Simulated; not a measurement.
Consider the following.

BN:
```
BN
1.0
    1.24430     0.71840     3.22651
   -1.24430     0.71840     3.22651
    0.00000    -1.43679     3.22651
B N
1 1
Direct
  0.99974   0.99974   0.99974
  0.33270   0.33270   0.33270
```

This is the LDA-relaxed structure.

Problem. All from LDA in a plane-wave PAW code, unless another level is named. Predict the largest static χ(2) component.

Solution. 39 pm/V.

Problem. Next, the static dielectric constant ε0 (ions relaxed, cell fixed)?

Solution. 6.70 (xx = yy), 3.29 (zz).

Problem. Next, the Born charges (a third of the trace)?

Solution. B +2.05, N -2.05 e.

Problem. Predict the electronic dielectric constant ε∞ (DFPT).

Solution. 4.95 (xx = yy), 2.82 (zz).

Space group R3m. The workflow started from a Materials Project entry (that database holds measured and hypothetical structures alike); the Crystallography Open Database copy checked does not list it. It is not the phase usual at ambient conditions (space group No. 186, 194, 216). The LDA relaxation kept the symmetry of its start; phonons on a q-mesh show no instability. A crystal of weakly bound layers computed without a dispersion correction: the cell and the soft elastic constants depend strongly on that.

Potentials: the later of the program's two PAW sets.
